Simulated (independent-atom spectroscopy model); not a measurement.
**Mg₂Tl: neutron scattering length density**

Material: Mg₂Tl, density 6.066 g/cm³ (from a DFT-relaxed cell). Calculated from tabulated bound coherent scattering lengths (real part) and cross sections, with absorption scaled as 1/v; nuclear scattering only.

Wavelength 1.798 Å.

| Property | Result |
| --- | --- |
| Scattering length density | 2.82 × 10⁻⁶ Å⁻² |
| Critical q | 0.0119 Å⁻¹ |
| Absorption coefficient | 0.0513 cm⁻¹ |
| Incoherent coefficient | 0.00534 cm⁻¹ |
| N × coherent cross section (no crystal structure) | 0.245 cm⁻¹ |
| 1/e length, absorption and incoherent | 176 mm |
| X-ray scattering length density at Cu Kα (rₑNΣf₁, Henke) | 41.3 × 10⁻⁶ Å⁻² |
